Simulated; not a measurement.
Relaxed TiS₂ (CdI2 type):

```xyz
3
Lattice="3.3606 0.0000 0.0000 -1.6803 2.9104 0.0000 0.0000 0.0000 5.5224" Properties=species:S:1:pos:R:3 pbc="T T T"
Ti     0.0000     0.0000     0.0000
S      0.0000     1.9402     1.4279
S      1.6803     0.9701     4.0945
```

The numbers are results of PBE-D3(BJ) (plane waves to 420 eV, PAW, scalar-relativistic), not measurements. k mesh 13×13×7 (Γ-centred), Fermi-Dirac smearing 0.05 eV. With partly filled bands, energies and forces of such displacements shift with the k mesh and the smearing. At this level the bands of TiS2 touch or barely overlap. TiS2 is run without spin polarisation. TiS2 was relaxed with its symmetry unable to fall.

One atom of the cell was then moved (with its periodic images), all else fixed, and the forces (eV/Å) came out as:

```csv
atom,Fx,Fy,Fz
Ti1,0.066,0.037,0.497
S2,-0.285,-0.248,-0.749
S3,0.218,0.211,0.252
```

Question: Which atom was moved, and by which vector (Å)?

Answer: S2, by (0.08, 0.08, 0.08), 0.14 Å in all.

(A displaced cell: forces are minus the slopes of the energy, force constants its curvatures, and phonons follow from these.)
